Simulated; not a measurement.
Consider the following.

TaRe3:
```cif
data_Re3Ta
_chemical_formula_sum 'Re3 Ta1'
_space_group_name_H-M_alt 'P 1'
_space_group_IT_number 1
_cell_length_a 4.83637
_cell_length_b 4.83637
_cell_length_c 4.83637
_cell_angle_alpha 131.904
_cell_angle_beta 131.904
_cell_angle_gamma 70.381
loop_
_space_group_symop_operation_xyz
  'x, y, z'
loop_
_atom_site_label
_atom_site_type_symbol
_atom_site_fract_x
_atom_site_fract_y
_atom_site_fract_z
_atom_site_occupancy
Re1 Re 0.50000 0.50000 0.00000 1
Re2 Re 0.75000 0.25000 0.50000 1
Re3 Re 0.25000 0.75000 0.50000 1
Ta1 Ta 0.00000 0.00000 0.00000 1
```

This is the PBEsol-relaxed structure.

**Question.** All from PBEsol (plane waves, PAW), unless another level is named. Predict the highest zone-centre frequency.

**Answer.** 229 cm⁻¹.

**Question.** Next, the bulk modulus (Birch–Murnaghan fit)?

**Answer.** 329 GPa.

Space group I4/mmm. A made-up cell: these elements were put on the sites of a structure type; neither database checked (COD, Materials Project) lists it. Whether it is the stable phase at ambient conditions was not checked. The PBEsol relaxation kept the symmetry of its start; its stability against distortions is not shown here. The run is not spin-polarised. As this level gives no gap, phonon frequencies hold no LO–TO term and depend on the k-mesh and smearing (Fermi–Dirac, 0.1 eV here). Scalar-relativistic: spin–orbit coupling is off unless named, which matters more the heavier the elements.

Potentials: the earlier of the program's two PAW sets. The files were generated under PBE; for other functionals the program regenerates the frozen cores, and for LDA and PBEsol the local potential too.
